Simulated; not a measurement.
The runs began from a structure in Materials Project; this end point is another cell, not compared with measured phases.

A structure of ScF₃ relaxed with PBEsol (plane waves to 420 eV, PAW, scalar-relativistic); single points at other levels follow on the same geometry (PAW; HSE06 at 420 eV on a 6×6×6 k-mesh; no spin-orbit coupling). Space group P4/mmm (No. 123).

ScF₃ has the tetragonal space group P4/mmm (No. 123), Pearson symbol tP4. Lattice parameters: a = b = 4.5709 Å, c = 3.6092 Å, α = β = γ = 90.00°. F1 on 1a has 2 Sc at 1.805 Å (linear). F2 on 2f is coordinated by 4 Sc at 2.912 Å. Sc on 1b sees 2 F at 1.805 Å and 8 F at 2.912 Å. (Neighbours: up to the widest gap in distance over summed covalent radii, below 1.35, at either atom; cation-cation and far metal-metal contacts left out.)

```csv
level,gap (eV),kind,conduction minimum
PBEsol,1.83,indirect,Γ
HSE06,[?],–,[?]
```

Q: Fill in the missing entries.

A: 
- HSE06, gap (eV): 3.72
- HSE06, conduction minimum: Γ

HSE06 gaps come from a coarse mesh plus a few chosen points, so they may be too large. No spin polarisation in the result.

The run could not lose the symmetry of its start.

All atoms sit on sites fixed by symmetry, so only the cell could relax.

It was reached from a disturbed copy of a Pm-3m (No. 221) cell (ReO3 type), against which it lies +1.653 eV/atom.
